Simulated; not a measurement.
CdIn2Te4:
```xyz
7
Lattice="-3.1807 3.1807 6.2906 3.1807 -3.1807 6.2906 3.1807 3.1807 -6.2906" Properties=species:S:1:pos:R:3 pbc="T T T"
Cd     0.0000     0.0000     0.0000
In     0.0000     0.0000     6.2906
In     3.1807     0.0000     3.1453
Te     1.7039    -1.4457     8.0032
Te     1.7349     1.4768    -1.7126
Te     1.4768     4.6264     1.7126
Te     1.4457     1.7039     4.5780
```

Relaxed with r²SCAN. Special points in fractions of this cell's reciprocal vectors: Γ (0.000, 0.000, 0.000); X (0.000, 0.000, 0.500); P (0.250, 0.250, 0.250); N (0.000, 0.500, 0.000); M (0.500, 0.500, -0.500); S (0.314, 0.686, -0.314); S0 (-0.314, 0.314, 0.314); R (-0.128, 0.128, 0.500); G (0.500, 0.500, -0.128).

### Question
List the band energies nearest the valence-band maximum at these points for r²SCAN in a plane-wave PAW code.

### Answer
In eV from the valence-band maximum; about four levels below and three above (degenerate sets whole), none deeper than 8.9 eV; points with the same levels are listed once.

```
k                        below                above
-  ---------------------------  -------------------
Γ  -1.74 -1.74 -0.09 0.00 0.00       1.35 2.15 2.73
X      -0.87 -0.62 -0.53 -0.46       1.68 1.78 3.27
P      -0.89 -0.84 -0.61 -0.57       1.99 2.20 2.82
N      -1.49 -1.22 -0.94 -0.49       2.65 2.92 3.69
M      -1.24 -1.24 -0.85 -0.85  1.85 1.87 2.66 2.66
S      -1.44 -1.26 -0.73 -0.52       2.27 2.80 3.23
R      -0.96 -0.77 -0.65 -0.56       1.92 2.07 3.49
```

Space group I-4. The first step of the workflow began from a Materials Project structure, measured or hypothetical; the Crystallography Open Database files this formula in space group No. 82, but the cells were not matched. Its standing as an ambient phase is unchecked. The r²SCAN relaxation kept the symmetry of its start; its stability against distortions is not shown here. Scalar-relativistic: spin–orbit coupling is off unless named, which matters more the heavier the elements.

Potentials: the later of the program's two PAW sets.
